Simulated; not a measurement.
The relaxed structure here is a generated cell of Be: the first start was made by a random draw of sites in a space group, and the end was not matched to a known phase here, so it may be hypothetical. Known forms of Be include space group No. 194.

A relaxed structure of Be. Calculation: PBEsol (plane waves to 420 eV, PAW, scalar-relativistic).

```cif
data_Be
_chemical_formula_sum 'Be1'
_space_group_name_H-M_alt 'P 1'
_space_group_IT_number 1
_cell_length_a 2.14050
_cell_length_b 2.14050
_cell_length_c 2.41833
_cell_angle_alpha 90.000
_cell_angle_beta 90.000
_cell_angle_gamma 120.000
loop_
_space_group_symop_operation_xyz
  'x, y, z'
loop_
_atom_site_label
_atom_site_type_symbol
_atom_site_fract_x
_atom_site_fract_y
_atom_site_fract_z
_atom_site_occupancy
Be1 Be 0.00000 0.00000 0.00000 1
```

### Question
Find the space group and the Wyckoff positions (tolerance 0.01 Å).

### Answer
Space group P6/mmm (No. 191); a = 2.1405 Å, b = 2.1405 Å, c = 2.4183 Å, α = 90.00°, β = 90.00°, γ = 120.00°

```tsv
atom	site	symmetry	x	y	z
Be	1a	6/mmm	0.0000	0.0000	0.0000
```

This is the AFLOW prototype A_hP1_191_a (A_f, as in Sn).

```json
{
 "volume_per_atom": "9.60 Å³",
 "band_gap": "zero (metallic)",
 "Density of states at the Fermi level": "about 0.24 states/eV/atom (0.05 eV Fermi–Dirac broadening, 25×25×19 k-mesh)"
}
```

No spin polarisation in the result.

The run could not lose the symmetry of its start: the end is stationary, and may be a saddle point rather than a minimum.
